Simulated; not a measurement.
## rocksalt-structured RaS

Method: PBE, scalar-relativistic; no spin polarisation; PAW, 600 eV, 6×6×6 k-mesh, Gaussian smearing of 0.05 eV. The datasets are the program's generated set soft_2.

```
Ra S
1.0
     0.00000    3.31270    3.31270
     3.31270    0.00000    3.31270
     3.31270    3.31270    0.00000
Ra S
1 1
Direct
  0.50000 0.50000 0.50000
  0.00000 0.00000 0.00000
```

The cell came from substitution into a structure type; whether the compound takes it is for experiment to say.

The cell has space group Fm-3m (read at 0.01 Å). In it the stress is 0.01, 0.01, 0.01, 0.00, 0.00, 0.00 GPa and the largest force component 0.000 eV/Å. Each change below starts from this cell, without further relaxation. Stress is in GPa, positive in compression, in the order xx, yy, zz, yz, xz, xy; energies are counted from the cell above.

Task: What happens when atom 2 (S) is moved by 0.20 Å along y?

Result: The energy changes by 34.0 meV per cell, and the force on it along the shift is -0.369 eV/Å (−F/u = 1.84 eV/Å²). Stress: -0.13, 1.28, -0.13, 0.00, 0.00, 0.00.
```
atom  Fx (eV/Å)      Fy     Fz
 Ra1      0.000   0.368  0.000
  S2      0.000  -0.369  0.000
```
In a harmonic crystal the energy would rise by −½F·u = ½ × 1.84 × 0.20² eV = 36.9 meV, close to the run's value; the rest is anharmonic or numerical.

Task: What happens when atom 1 (Ra) is moved by 0.20 Å along y?

Result: The energy changes by 34.0 meV per cell, and the force on it along the shift is -0.368 eV/Å (−F/u = 1.84 eV/Å²). Stress: -0.13, 1.28, -0.13, 0.00, 0.00, 0.00.
| atom | Fx (eV/Å) | Fy | Fz |
| --- | --- | --- | --- |
| Ra1 | 0.000 | -0.368 | 0.000 |
| S2 | 0.000 | 0.369 | 0.000 |
In a harmonic crystal the energy would rise by −½F·u = ½ × 1.84 × 0.20² eV = 36.8 meV, close to the run's value; the rest is anharmonic or numerical.

Task: What stress follows from an engineering strain of 2 % in yy, atoms carried along?

Result: -0.30, -1.44, -0.30, 0.00, 0.00, 0.00 GPa; the energy changes by 6.8 meV per cell.
The change of the stress over the strain gives a clamped-atom stiffness of about 72 GPa for this component, a secant value that lies under the elastic constant in tension and over it in compression, by several per cent for each per cent of strain.
In a harmonic crystal the energy would rise by V(½Cε² − σ₀ε), with σ₀ the stress of the unstrained cell, = 6.5 meV, close to the run's value; the rest has the sign of the anharmonic part, which a secant stiffness overstates.

Task: What stress follows from an engineering strain of -1 % in xx, atoms carried along?

Result: 0.90, 0.17, 0.17, 0.00, 0.00, 0.00 GPa; the energy changes by 2.0 meV per cell. The gap on the mesh goes from 2.44 eV to 2.38 eV.
The change of the stress over the strain gives a clamped-atom stiffness of about 89 GPa for this component, a secant value that lies under the elastic constant in tension and over it in compression, by several per cent for each per cent of strain.
In a harmonic crystal the energy would rise by V(½Cε² − σ₀ε), with σ₀ the stress of the unstrained cell, = 2.1 meV, which matches.

Task: All atoms and the cell are disturbed at random:
```xyz
2
Lattice="0.0001 3.2244 3.2565 3.3264 -0.0579 3.3145 3.3082 3.2643 -0.0397" Properties=species:S:1:pos:R:3 pbc="T T T"
Ra    3.2397    3.2059    3.1173
S     0.0776    0.0095    0.1483
```
Give the energy change, the stress and the forces.

Result: 107.0 meV per cell; stress 0.56, 0.63, 3.20, 0.37, -0.38, 0.06 GPa. The gap on the mesh goes from 2.44 eV to 2.52 eV.
| atom | Fx (eV/Å) | Fy | Fz |
| --- | --- | --- | --- |
| Ra1 | 0.225 | 0.021 | 0.642 |
| S2 | -0.225 | -0.021 | -0.642 |

Task: All atoms and the cell are disturbed at random:
```
CELL_PARAMETERS angstrom
0.00868 3.29114 3.31761
3.36560 -0.04832 3.37461
3.33844 3.32099 -0.02116
ATOMIC_POSITIONS crystal
Ra 0.50385 0.49685 0.49089
S 0.99615 0.00315 0.00911
```
Give the energy change, the stress and the forces.

Result: 15.4 meV per cell; stress -0.91, -0.77, -1.25, 0.39, -0.18, 0.09 GPa. The gap on the mesh goes from 2.44 eV to 2.46 eV.
```tsv
atom	Fx (eV/Å)	Fy	Fz
Ra1	0.110	0.051	-0.006
S2	-0.110	-0.051	0.006
```

Kohn–Sham gaps of semilocal functionals lie under measured ones, often by a third or more. These numbers lack spin–orbit coupling.

Cost: 7 timed runs behind this (PBE single point; inputs of 2 atoms) took 1.9 to 10 s of wall time each (median 3.9 s), on 2 threads of Arm Neoverse V2. Launch command: `dft run input.yaml --threads 2 --pin off --max-ram 3072MiB --backend cpu --events-out ev --progress --plain --runs-dir out`. The hosts were shared, and the program was a development build.
